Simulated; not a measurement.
CaGaN:
```
CELL_PARAMETERS angstrom
      3.59036     0.00000     0.00000
      0.00000     3.59036     0.00000
      0.00000     0.00000     7.56400
ATOMIC_POSITIONS crystal
  Ca 0.50000 0.00000 0.64848
  Ca 0.00000 0.50000 0.35152
  Ga 0.00000 0.50000 0.91671
  Ga 0.50000 0.00000 0.08329
  N  0.00000 0.50000 0.67050
  N  0.50000 0.00000 0.32950
```

Relaxed with PBE. Special points in fractions of this cell's reciprocal vectors: Γ (0.000, 0.000, 0.000); X (0.000, 0.500, 0.000); M (0.500, 0.500, 0.000); Z (0.000, 0.000, 0.500); R (0.000, 0.500, 0.500); A (0.500, 0.500, 0.500).

Task: List the band energies nearest the Fermi level at these points for plane-wave PAW PBE.

Result: In eV from the Fermi level; about four levels below and three above (degenerate sets whole), none deeper than 8.9 eV; points with the same levels are listed once.

```csv
k,below,above
Γ,-1.13 -1.13 -0.82 -0.82,2.07 2.13 2.13
X,-1.82 -1.82 -1.73 -1.73,3.51 3.51 4.67 4.67
M,-1.43 -1.43 -0.92 -0.92,3.62 3.62 4.28 4.28
Z,-1.11 -1.11 -0.90 -0.90,1.11 2.15 2.65 2.65
R,-2.23 -2.23 -1.74 -1.74,3.03 3.03 5.05 5.05
A,-0.90 -0.90 -0.13 -0.13,1.83 1.83 4.80 4.80
```

Space group P4/nmm. The workflow started from a Materials Project entry (that database holds measured and hypothetical structures alike); the Crystallography Open Database files this formula in space group No. 129, but the cells were not matched. Whether it is the stable phase at ambient conditions was not checked. The cell was relaxed with PBE under the symmetry of its start; whether a distortion lowers the energy is not shown. Scalar-relativistic: spin–orbit coupling is off unless named, which matters more the heavier the elements.

Potentials: the later of the program's two PAW sets.
